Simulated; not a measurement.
KMgH3 (cubic perovskite, space group No. 221), PBEsol in a plane-wave PAW code, all energies at zero smearing, with the estimated change up to a 700 eV cutoff added, with one set of potentials and settings (totals compare only within such a set). Cell of 5 atoms (1 K, 1 Mg, 3 H): -3476.413 eV.

```
element                reference phase  E (eV/atom)
-------  -----------------------------  -----------
K           Im-3m, 1 atoms in the cell   -1516.0300
Mg       P6_3/mmc, 2 atoms in the cell   -1912.0511
H            Cmce, 4 atoms in the cell     -15.6194
```

Formation energy per atom, worked out: (-3476.413 − 1×(-1516.0300) − 1×(-1912.0511) − 3×(-15.6194))/5 = -0.295 eV/atom (-28 kJ per mol of atoms), at 0 K, without zero-point energy or fitted corrections.

Space group Pm-3m (cubic perovskite). The workflow started from a Materials Project entry (that database holds measured and hypothetical structures alike); the Crystallography Open Database files this formula in space group No. 221, but the cells were not matched. Its standing as an ambient phase is unchecked. Symmetry was held in the PBEsol relaxation; whether a distortion lowers the energy is not shown. The references are the lowest solids computed at this level, not always the standard phases (solids in place of the gases).

Potentials: the later of the program's two PAW sets.
